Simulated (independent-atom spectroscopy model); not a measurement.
X-ray reflectivity of Al₂O₃ / Nb / Si

Simulated: specular X-ray reflectivity by Parratt recursion with Névot-Croce roughness and Henke factors; no beam divergence or background; θ is the grazing angle of incidence, not 2θ. Photon energy 17479.3 eV; layers from the top.

```csv
layer,density (g/cm³),thickness (nm),roughness of its top (nm)
Al₂O₃,3.59,22.7,0.69
Nb,8.07,3.07,0.61
Si,2.33,substrate,0.52
```

(θ (°), log₁₀ R): (0.070, 0.00), (0.090, 0.00), (0.110, -0.01), (0.130, -0.10), (0.150, -1.08), (0.170, -0.66), (0.190, -1.47), (0.210, -1.41), (0.230, -1.20), (0.250, -1.64), (0.270, -2.18), (0.290, -1.73), (0.310, -1.79), (0.330, -2.35), (0.350, -2.51), (0.370, -2.20), (0.390, -2.34), (0.410, -2.94), (0.430, -2.99), (0.450, -2.71), (0.470, -2.90), (0.490, -3.59), (0.510, -3.59), (0.530, -3.29), (0.550, -3.53), (0.570, -4.51), (0.590, -4.27), (0.610, -3.96), (0.630, -4.34), (0.650, -6.99), (0.670, -4.64), (0.690, -4.59), (0.710, -5.58), (0.730, -5.15), (0.750, -4.63), (0.770, -4.81), (0.790, -5.53), (0.810, -4.96), (0.830, -4.69), (0.850, -4.88), (0.870, -5.30), (0.890, -5.05), (0.910, -4.88), (0.930, -5.05), (0.950, -5.40), (0.970, -5.29), (0.990, -5.18), (1.010, -5.34), (1.030, -5.67), (1.050, -5.65)

The reflectivity stays below one half from 0.15° on. Away from its ends the grid shows 12 minima deeper than 0.02 in log₁₀ R, and log₁₀ R is -5.7 at 1.05°. Above the critical angle this step would barely resolve the fastest fringes.
